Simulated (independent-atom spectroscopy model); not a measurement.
Calculated thin-foil intensities (RBEB ionisation, xraylib yields and rates) for an ideal detector. Only a fixed set of main lines is modelled (Kα, Kβ; from Sc Lℓ, Lη, Lα, Lβ1-4,6,15, Lγ1-3; from Gd Mα and Mβ, which are rough), and Siegbahn partners within 80 eV are merged at their weighted mean. Lines under 0.5 % are left out. Conditions: 200 keV beam, spectrum up to 40 keV.

Task: Every element of the compound shows at least one peak. Which elements are present, and in what ratio?

| energy (keV) | relative intensity |
| --- | --- |
| 0.446 | 7.6 |
| 0.454 | 2.5 |
| 0.511 | 30.4 |
| 0.518 | 10.6 |
| 0.525 | 100.0 |
| 0.590 | 2.7 |
| 2.634 | 0.75 |
| 2.984 | 20.0 |
| 3.151 | 7.6 |
| 3.223 | 1.9 |
| 3.348 | 1.8 |
| 3.520 | 0.71 |
| 4.950 | 80.9 |
| 5.427 | 10.7 |
| 21.990 | 2.4 |
| 22.163 | 4.4 |
| 24.932 | 1.2 |

In this model the signal per atom, relative to the largest, is 1.00 for the peak at 4.950, 0.495 for the peak at 0.525, 0.988 for the peak at 2.984.

Result: V₄AgO₁₀. Assignments: 0.446 V Lℓ, 0.454 V Lη, 0.511 V Lα1,2, 0.518 V Lβ1, 0.525 O Kα1,2, 0.590 V Lβ3,4, 2.634 Ag Lℓ, 2.984 Ag Lα1,2, 3.151 Ag Lβ1, 3.223 Ag Lβ3,4, 3.348 Ag Lβ2,15, 3.520 Ag Lγ1, 4.950 V Kα1,2, 5.427 V Kβ1,3, 21.990 Ag Kα2, 22.163 Ag Kα1, 24.932 Ag Kβ1,3. Intensity over signal per atom gives V 80.9/1.00 ≈ 81, O 100.0/0.495 ≈ 200, Ag 20.0/0.988 ≈ 20, in the ratio 4 : 10 : 1.
